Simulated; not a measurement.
A starting guess for ReB:

```yaml
crystal:
  lattice:
    - [0.00000, 2.34209, 2.34209]
    - [2.34209, 0.00000, 2.34209]
    - [2.34209, 2.34209, 0.00000]
  atoms:
    - { symbol: B, position: [0.00000, 0.00000, 0.00000] }
    - { symbol: Re, position: [0.50000, 0.50000, 0.50000] }
```

### Question
What pressure does DFT-PBEsol with PAW potentials find here?

### Answer
-43.8 GPa.

### Question
Cell and atoms are relaxed under the start's symmetry. What changes?

### Answer
The volume shrinks by 18.0 % and the energy changes by -378 meV/atom; space group Fm-3m. Structure at the end of this first relaxation, on a coarse k-mesh:
```yaml
crystal:
  lattice:
    - [0.00000, 2.19177, 2.19177]
    - [2.19177, 0.00000, 2.19177]
    - [2.19177, 2.19177, 0.00000]
  atoms:
    - { symbol: B, position: [0.00000, 0.00000, 0.00000] }
    - { symbol: Re, position: [0.50000, 0.50000, 0.50000] }
```

A made-up cell: these elements were put on the sites of a structure type; neither database checked (COD, Materials Project) lists it. COD files the formula under space group No. 141. Whether it is the stable phase at ambient conditions was not checked. The cell was relaxed with PBEsol under the symmetry of its start; whether a distortion lowers the energy is not shown. No spin polarisation was allowed. Scalar-relativistic: spin–orbit coupling is off unless named, which matters more the heavier the elements.

Potentials: the earlier of the program's two PAW sets. The files were generated under PBE; for other functionals the program regenerates the frozen cores, and for LDA and PBEsol the local potential too.
